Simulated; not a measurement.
**AcTe (antiNiAs structure)**

Method: PBEsol, scalar-relativistic; no spin polarisation; PAW, 600 eV, Γ-centred 8×8×4 mesh, 0.05 eV Gaussian smearing; PAW files: the program's generated set soft_2.

```
Ac Te
1.0
     4.53806    0.00000    0.00000
    -2.26903    3.93008    0.00000
     0.00000    0.00000    8.08589
Ac Te
2 2
Direct
  0.33333 0.66667 0.25000
  0.66667 0.33333 0.75000
  0.00000 0.00000 0.00000
  0.00000 0.00000 0.50000
```

This is a trial structure made by placing the elements on a prototype's sites, so it needn't be the stable form.

The cell is relaxed to zero pressure at this level.

Path: Γ–M–K–Γ–A–L–H–A | L–M | H–K, with Γ = (0.000, 0.000, 0.000), M = (0.500, 0.000, 0.000), K = (0.333, 0.333, 0.000), A = (0.000, 0.000, 0.500), L = (0.500, 0.000, 0.500), H = (0.333, 0.333, 0.500) in reciprocal vectors of the calculation's cell.

Question: Is it a metal or an insulator, and if it has a gap, where are the band edges on this path?

Answer: A metal: bands cross the Fermi level.

Levels between -3 and 4 eV from the Fermi level at the path's named points:
```tsv
point	below E_F (eV)	above E_F (eV)
Γ	-2.90 -2.90 -1.90 -0.50 0.00	0.47 0.47 0.94 0.94 1.18 3.20 3.52 3.52 3.69 3.69 3.79 3.81 3.81
M	-2.64 -2.32 -1.20	0.94 1.53 1.72 2.32 2.63 3.02 3.29 3.47 3.56 3.88
K	-2.79	0.31 0.31 1.50 2.31 2.31 2.75 3.01 3.01 3.88 3.88
A		0.77 0.77 1.33 1.33 1.52 1.52 1.52 1.52 1.93 1.93 1.93 1.93 3.93 3.93
L	-0.12 -0.12	2.77 2.77 2.89 2.89 3.13 3.13 3.58 3.58 3.61 3.61
H		0.58 0.58 1.34 1.34 2.44 2.44 3.19 3.19 3.56 3.56
```

A formal count (Ac³⁺, Te²⁻) leaves 1 electron a formula unit beyond the anions' closed shells. It goes into the bands above the anion p states, which fits the metal found.

Cost: 37 s on 4 threads of Arm Neoverse V1 (shared host), peak memory 1.5 GiB.

These numbers lack spin–orbit coupling.
